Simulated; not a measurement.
TiPbO3:
```
CELL_PARAMETERS angstrom
      3.93556     0.00000     0.00000
      0.00000     3.93556     0.00000
      0.00000     0.00000     3.93556
ATOMIC_POSITIONS crystal
  Ti 0.50000 0.50000 0.50000
  Pb 0.00000 0.00000 0.00000
  O  0.50000 0.00000 0.50000
  O  0.00000 0.50000 0.50000
  O  0.50000 0.50000 0.00000
```

Relaxed with r²SCAN.

### Question
Map the electron localisation function on the plane through (0.500, 0.500, 0.500) spanned by u = [1, 0, 0] and v = [0, 1, 1] in lattice vectors, from the unnamed program at the r²SCAN level (PAW).

### Answer
x is the fraction of u, y of v (the angle between them is 90°; rows are the nearest grid lines); atoms in the plane: Ti at (0.00, 0.00), Pb at (0.50, 0.50), O at (0.50, 0.00).
```
|*#@%=:#@%+:+%@#:=%@#*|
|#%@%-:#@@#+#@@#:-%@%#|
|@@%*:.#@@@%@@@#.:*%@@|
|=-:  .-*%@@@%*-.  :-=|
|      .-=+*+=-.      |
|       .......       |
|        .....        |
|     .:-=+++=-:.     |
|    .:=+++++++=:.    |
|    :=+++---+++=:    |
|   .-+++:. .:+++-.   |
|   :-++-.   .-++-:   |
|   :-++-.   .-++-:   |
|   .-+++:. .:+++-.   |
|    :=+++---+++=:    |
|    .:=+++++++=:.    |
|     .:-=+++=-:.     |
|        .....        |
|       .......       |
|      .-=+*+=-.      |
|=-:  .-*%@@@%*-.  :-=|
|@@%*:.#@@@%@@@#.:*%@@|
|#%@%-:#@@#+#@@#:-%@%#|
|*#@%=:#@%+:+%@#:=%@#*|
```
Scale: ten equal steps from 0.009 (start of ' ') to 0.821 (end of '@'), in the order ' .:-=+*#%@'; x runs from 0.000 to 1.00, y from 0.000 (bottom) to 1.00 (top).

The density is the valence pseudo-density with augmentation charge, so density and ELF within about 1 Å of a nucleus are not all-electron values.

Space group Pm-3m (cubic perovskite). This is a known high-temperature phase of the composition, computed here at zero pressure and temperature. The cell was relaxed with r²SCAN under the symmetry of its start. At this level the phase is dynamically unstable (imaginary phonons). The run is not spin-polarised. Spin–orbit coupling is left out wherever it is not named.

Potentials: the earlier of the program's two PAW sets.
